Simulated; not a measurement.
CaO:
```
CELL_PARAMETERS angstrom
      0.00000     2.38337     2.38337
      2.38337     0.00000     2.38337
      2.38337     2.38337     0.00000
ATOMIC_POSITIONS crystal
  Ca 0.00000 0.00000 0.00000
  O  0.50000 0.50000 0.50000
```

Relaxed with PBEsol.

Q: Give the optical modes at the zone centre with their infrared activity from DFPT, PBEsol (plane waves, PAW).

A: Transverse frequencies, without the LO–TO term; a row sums one degenerate level.

| ω (cm⁻¹) | degeneracy | IR ((D/Å)²/amu) | activity | symmetry |
|---|---|---|---|---|
| 273 | 3 | 33.73 | IR | T1u |

Q: How high does the top mode go among those that the LO–TO term moves?

A: 552 cm⁻¹ for q along x.

Space group Fm-3m (rock salt). The PBEsol relaxation kept the symmetry of its start; phonons on a q-mesh show no instability. The volume moved by -56 % from the start of the relaxation.

Potentials: the earlier of the program's two PAW sets. The files were generated under PBE; for other functionals the program regenerates the frozen cores, and for LDA and PBEsol the local potential too.
